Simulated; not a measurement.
**NbSi2: ⁹³Nb nuclear quadrupole resonance**

Cell: an entry of the Crystallography Open Database (COD).

Space group P6_222 (No. 180); a = 4.8190, c = 6.5920 Å, γ = 120.00°.

```
site  Wyckoff  site symmetry       x       y       z
  Nb       3d            222  0.5000  0.0000  0.5000
  Si       6j            ..2  0.1599  0.3198  0.5000
```

One atom of each set is listed.

Computed with an electronic-structure code: DFT, PBE, plane waves and PAW, scalar-relativistic, 420 eV cutoff, Γ-centred 7×7×5 k-points, Fermi–Dirac smearing 0.05 eV.

⁹³Nb: I = 9/2, Q = -320.0 mb (year-2017 value). Static lattice, zero field.

(1) At which frequencies do the ⁹³Nb NQR lines lie?

## Answers

(1) For I = 9/2 and η = 0 the lines are |C_Q|/24 times 1, 2, 3 and 4; η shifts the lowest up most. At large η the states mix, and weaker lines appear at sums of the main ones; lines under 5 % of the strongest are left out.

| site | atoms | V_zz (10²¹ V/m²) | C_Q (MHz) | η | line frequencies (MHz) |
| --- | --- | --- | --- | --- | --- |
| Nb | 3 | 2.54 | -19.7 | 0.68 | 1.64, 2.23, 2.28, 3.16, 3.87 |

With no gap above 0.1 eV, as in a metal, the gradients can converge slowly in k. Without spin–orbit coupling (the program notes it for Nb) the gradients can shift by some per cent, and by up to a factor of two, as the program warns.

Run time: the run behind this (9 atoms in its input) took 18 s (wall time) on one thread of Arm Neoverse V2, with a peak memory of 0.43 GiB. The command was `dft run input.yaml --threads 1 --pin off --max-ram 3072MiB --backend cpu --events-out ev --progress --plain --runs-dir out`. The host was shared, so the time is rough. The program was a development build.
